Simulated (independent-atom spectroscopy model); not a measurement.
Calculated thin-foil intensities (RBEB ionisation, xraylib yields and rates) for an ideal detector. Only a fixed set of main lines is modelled (Kα, Kβ; from Sc Lℓ, Lη, Lα, Lβ1-4,6,15, Lγ1-3; from Gd Mα and Mβ, which are rough), and Siegbahn partners within 80 eV are merged at their weighted mean. Lines under 0.5 % are left out. Conditions: 120 keV beam, spectrum up to 10 keV.

Q: Every element of the compound shows at least one peak. Which elements are present, and in what ratio?

```
energy (keV)  relative intensity
       0.525                65.0
       1.293                 1.4
       1.339                0.52
       1.405                36.6
       1.449                12.5
       1.481                32.0
       1.526                13.7
       1.598                 1.9
       2.422               100.0
       2.525                50.9
       6.151                 1.2
       6.944                27.5
       7.745                 2.3
       7.811                12.0
       7.939                 3.1
       8.189                 4.7
       9.088                 2.1
       9.412                 1.3
       9.419                 2.8
```

In this model the signal per atom, relative to the largest, is 0.325 for the peak at 0.525, 0.640 for the peak at 1.481, 0.732 for the peak at 1.405, 1.00 for the peak at 2.422.

A: ErBi₂BrO₄. Assignments: 0.525 O Kα1,2, 1.293 Br Lℓ, 1.339 Br Lη, 1.405 Er Mα1,2, 1.449 Er Mβ, 1.481 Br Lα1,2, 1.526 Br Lβ1, 1.598 Br Lβ3,4, 2.422 Bi Mα1,2, 2.525 Bi Mβ, 6.151 Er Lℓ, 6.944 Er Lα1,2, 7.745 Er Lβ4, 7.811 Er Lβ1, 7.939 Er Lβ3, 8.189 Er Lβ2,15, 9.088 Er Lγ1, 9.412 Er Lγ2,3, 9.419 Bi Lℓ. Intensity over signal per atom gives O 65.0/0.325 ≈ 200, Br 32.0/0.640 ≈ 50, Er 36.6/0.732 ≈ 50, Bi 100.0/1.00 ≈ 100, in the ratio 4 : 1 : 1 : 2.
